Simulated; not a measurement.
MgSe:
```
CELL_PARAMETERS angstrom
      0.00000     2.97346     2.97346
      2.97346     0.00000     2.97346
      2.97346     2.97346     0.00000
ATOMIC_POSITIONS crystal
  Se 0.75000 0.75000 0.75000
  Mg 0.00000 0.00000 0.00000
```

x, y and z are the axes in which the lattice vectors are written.

Q: Give the proper piezoelectric stress tensor with relaxed ions from plane-wave PAW r²SCAN.

A: In C/m², rows x, y, z, Voigt columns; mesh uncertainty up to 0.00.
```
 0.00   0.00   0.00  -0.22   0.00   0.00
 0.00   0.00   0.00   0.00  -0.22   0.00
 0.00   0.00   0.00   0.00   0.00  -0.22
```

The elastic tensor of the same run (GPa):

```
62.9  43.0  43.0   0.0   0.0   0.0
43.0  62.9  43.0   0.0   0.0   0.0
43.0  43.0  62.9   0.0   0.0   0.0
 0.0   0.0   0.0  26.1   0.0   0.0
 0.0   0.0   0.0   0.0  26.1   0.0
 0.0   0.0   0.0   0.0   0.0  26.1
```

Q: Convert to strain constants d = e·S.

A: In pC/N:
```
 0.0   0.0   0.0  -8.4   0.0   0.0
 0.0   0.0   0.0   0.0  -8.4   0.0
 0.0   0.0   0.0   0.0   0.0  -8.4
```

Space group F-43m (zinc blende). A made-up cell: these elements were put on the sites of a structure type; the Crystallography Open Database copy checked does not list it. COD files the formula under space group No. 225, so this cell is another polymorph or a model. Whether it is the stable phase at ambient conditions was not checked. The cell was relaxed with r²SCAN under the symmetry of its start; phonons on a q-mesh show no instability.

Potentials: the later of the program's two PAW sets.
